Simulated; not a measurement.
Consider the following.

Relaxed As (A7 type, space group R-3m):

```
As
1.0
    1.87288     1.08131     3.25124
   -1.87288     1.08131     3.25124
    0.00000    -2.16262     3.25124
As
2
Direct
  0.23276   0.23276   0.23276
  0.76724   0.76724   0.76724
```

In each cell atom 2 (As, nearest neighbour As at 2.518 Å; its periodic images, 3.7 Å or more away, move with it) moves by s·(0.707, 0.707, 0.000) (along Cartesian [110]), the rest being held.

Calculation: PBEsol-D3(BJ) (plane waves to 420 eV, PAW, scalar-relativistic). k mesh 12×12×12 (Γ-centred), Fermi-Dirac smearing 0.05 eV. The energy includes the smearing's −TS. With partly filled bands, energies and forces of such displacements shift with the k mesh and the smearing. As was relaxed with its symmetry unable to fall. The PAW data are the program's earlier set. The zero of ΔE is the undisplaced structure.

The scan covers s from -0.250 to 0.250 Å in 11 points.

Q: Is the energy the same for displacements of ±0.250 Å, and if not, which side lies higher?

A: Not even: the negative side lies higher at ±0.250 Å. With its periodic images moving along, the atom's site symmetry in this cell is 3m.

Q: What force acts on the atom along the line at s = -0.250 Å?

A: 1.15 eV/Å.

Q: What is the force constant k = d²E/ds² of this move at s = 0?

A: 3.26 eV/Å².

(For displaced atoms, the force is minus the slope of the energy, and its curvature is a force constant, which sets phonon frequencies.)
